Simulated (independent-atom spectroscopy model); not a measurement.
Calculated by the mixture rule from the Elam, Ravel and Sieber tables (narrow beam). Densities come from database cells, mostly DFT-relaxed, and some compounds are hypothetical. Photon energy 17.48 keV.

Question: Order these materials by μ/ρ (cm²/g), smallest first.
A. Al (2.7 g/cm³)
B. YSi₂Rh₃ (7.984 g/cm³)
C. Mg₂VIn₃S₈ (3.743 g/cm³)
D. In₂O₃ (7.18 g/cm³)
E. GdMgNi₄ (8.192 g/cm³)
F. Cs₂YTlF₆ (5.014 g/cm³)

Answer: A (5.083), C (20.24), D (24.50), B (35.50), E (50.04), F (64.65).
